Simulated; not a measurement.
# Settings compared: YGe$_{2}$Rh$_{2}$

input.yaml:

```yaml
crystal:
  lattice:
    - [0.0, 4.134537, 0.0]
    - [4.134537, 0.0, 0.0]
    - [2.067269, 2.067269, -5.087399]
  atoms:
    - { symbol: "Y", position: [0.0, 0.0, 0.0] }
    - { symbol: Ge, position: [0.375, 0.375, 0.25] }
    - { symbol: Ge, position: [0.625, 0.625, 0.75] }
    - { symbol: Rh, position: [0.75, 0.25, 0.5] }
    - { symbol: Rh, position: [0.25, 0.75, 0.5] }
  symmetry: { tolerance: 0.0003 }
kpoints:
  mp_grid: { grid: [5, 5, 5], shift: [0, 0, 0] }
magnetization:
  spin_polarized: false
scf:
  occupations: { method: gaussian, width: 0.0107 }
hamiltonian:
  pseudopotentials: { kind: paw }
  xc: pbe
basis:
  ecutwfc: 420
output:
  forces: true
  stress: true
  eigenvalues: true
  write_density: true
  write_potential: true
  elf: true
  volumetric_format: npy
```

The command:

```bash
dft run input.yaml --threads 1 --pin off --max-ram 2560MiB --backend cpu --events-out ev --progress --plain --runs-dir out
```

Origin of the cell: a known structure type with other elements, at an estimated volume, so it need not be a known compound.

Output of this run (shortened):

```
Pseudopotentials: kind: paw
Pseudopotential: Y, paw, valence charge 11, recommended cutoff 420 eV (normal), Y.paw
Pseudopotential: Ge, paw, valence charge 14, recommended cutoff 420 eV (normal), Ge.paw
Pseudopotential: Rh, paw, valence charge 17, recommended cutoff 420 eV (normal), Rh.paw
Functional definition: PBE
  exchange = pbe_x(kappa = kappa, mu = beta*pi^2/3)
  correlation = pbe_c(beta = beta)
Crystal: 5 atoms, lattice volume = 86.966 Å³
Basis set: ecut = 420 eV, 1677 PW (Γ), exchange–correlation on 60×60×80 points (8 copies of the dense FFT grid, shifted against one another)
Bands: 44, of which v1, the nominal top of the filled ones, is band 37 counted from 1 (36 counted from 0)
Symmetry: 16 space group operations
Space group: I4/mmm (ITA 139), of the structure as read, at distance tolerance 1.3e-3 Å
[… 7 lines left out …]
Initial density: superposition of atomic densities (neutral atoms: chi_scale 0, normalization atom), corrected by the library's trained network
Functional: x = pbe(κ = 0.804, μ = 0.219515), c = pbe(β = 0.066725)
SCF iter   1: F=—  HF=-25248.806443 eV  Δρ=3.10e-3  dr2=7.27e-3
SCF iter   2: F=—  HF=-25248.807513 eV  Δρ=1.57e-3  dr2=2.18e-3  defer=26
SCF iter   3: F=—  HF=-25248.807292 eV  Δρ=3.39e-4  dr2=1.24e-4  defer=26
SCF iter   4: F=—  HF=-25248.807286 eV  Δρ=1.03e-4  dr2=7.54e-6  defer=26
SCF iter   5: F=—  HF=-25248.807271 eV  Δρ=3.76e-5  dr2=8.10e-7  defer=26
SCF iter   6: F=—  HF=-25248.807270 eV  Δρ=1.40e-5  dr2=1.10e-7
SCF iter   7: F=-25248.807270 eV  HF=-25248.807270 eV  Δρ=3.56e-6  dr2=8.01e-9
SCF 1 converged in 7 iterations: F = -25248.807270 eV  dr2 = 8.01e-9
SCF converged after 7 iterations
Free energy (F): -25248.807270 eV
Harris-Foulkes:  -25248.807270 eV  (|F-HF|=3.32e-9)
Internal energy: -25248.806459 eV  (E = F + TS)
E sigma→0 (E₀):  -25248.806865 eV
Entropy (-TS):   -0.000811 eV (-0.162 meV/atom)
Fermi energy:    15.674785 eV
--- Per-component energies (eV) ---
  E_band       = -553.004096
  E_kinetic    = 1683.704767
  E_local      = -9373.435028  (includes V_loc(G=0)·N_el)
  E_nonlocal   = 1598.882406
  E_hartree    = 3827.924369
  E_xc         = -772.726422
  E_vxc        = -891.576195  (∫ρ·V_xc dr)
  E_paw        = -14042.127148  (= ΣΔE_a)
  E_vpaw       = -1226.430229  (= ΣTr[D̂ρ^β])
  E_aug_tail   = 0.002377  (compensation charges beyond the density's cutoff)
  E_ewald      = -8171.031780
  E_smearing   = -0.000811  (= −TS)
  Σ components = -25248.807270   (vs F -25248.807270, Δ=0.00e0)
--- Forces (eV/Å), atoms counted from 1 ---
  atom   1  Y      0.000000     0.000000     0.000000
  atom   2  Ge    -0.000000    -0.000000     0.674904
  atom   3  Ge     0.000000     0.000000    -0.674904
  atom   4  Rh     0.000000     0.000000     0.000000
  atom   5  Rh    -0.000000    -0.000000     0.000000
  max |Σ_I F_I| component: 1.80e-16 eV/Å
--- Stress (GPa, compression-positive) ---
        3.634321       0.000000      -0.000000
        0.000000       3.634321      -0.000000
       -0.000000      -0.000000       5.077861
  P = ⅓ Tr σ = 4.1155 GPa (41.155 kbar)
```

The same input was run again with these changes:

1. `hamiltonian.xc` pbe → revpbe
2. `basis.ecutrho_ratio` default → 9
3. `basis.ecutwfc` 420 → "800 eV"; `accuracy` default → medium; `scf.initial_density.chi_scale` default → 0.1
4. `magnetization` { spin_polarized: false } → { spin_polarized: true, initial_magnetization: 15 }; `scf.max_iter` default → 60; typed moments: none

```tsv
run	end	SCF iterations	P (GPa)	max force component (eV/Å)	moment (μB)	ΔE(σ→0) (meV/atom)
base	converged	7	4.12	0.675	–	0
1	converged	7	6.32	0.739	–	–
2	converged	7	4.12	0.675	–	0.02
3	converged	9	4.10	0.673	–	-1.90
4	converged	13	4.12	0.680	0.11	-0.07
```

Energies are compared only where functional, datasets, charge and starting cell are the same.

Caveats of the base run: no moments, though an odd count or open d shells may carry them; the k mesh is coarse if the cell is a metal.

Run 1: forces of this functional can be a tenth off on datasets made under PBE.

The base run ran for 6.2 s on 1 thread of Arm Neoverse V1 (shared host), peak memory 0.39 GiB, from the program's own first density.
